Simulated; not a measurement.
Formation energies at 0 K from plane-wave PAW r²SCAN, against the elements in the same set-up, with no fitted corrections:

```
phase                                        ΔH_f (eV/atom)
-------------------------------------------  --------------
CsBi2, cubic Laves (MgCu2 type)                      -0.345
Cs3Bi, Fm-3m (Cs on 8c, Cs on 4b, Bi on 4a)          -0.491
Cs3Bi2, C2/c (Bi on 8f, Cs on 8f, Cs on 4e)          -0.500
```

### Question
Is Cs3Bi2, C2/c (Bi on 8f, Cs on 8f, Cs on 4e) stable against these phases and the elements?

### Answer
The lowest competing mixture is 0.64 Cs3Bi + 0.36 CsBi2 (fractions of atoms) at -0.438 eV/atom, so it lies 62 meV/atom below it and is stable within this set. The full set behind this holds at least three quarters of the ordered compounds of these elements in the selection from the Crystallography Open Database that was checked; others could change the result.

Standing as an ambient phase not checked: Cs3Bi2, C2/c (Bi on 8f, Cs on 8f, Cs on 4e); CsBi2, cubic Laves (MgCu2 type); Cs3Bi, Fm-3m (Cs on 8c, Cs on 4b, Bi on 4a). Perhaps ordered models of mixed-site phases: Cs3Bi, Fm-3m (Cs on 8c, Cs on 4b, Bi on 4a). All cells were relaxed under the symmetry of their starts (and spin orders); stability against distortions was not tested throughout. Spin–orbit coupling is left out wherever it is not named.

Potentials: the later of the program's two PAW sets.

Formation energies count from the lowest solids of the elements computed at the same level, not from gases.
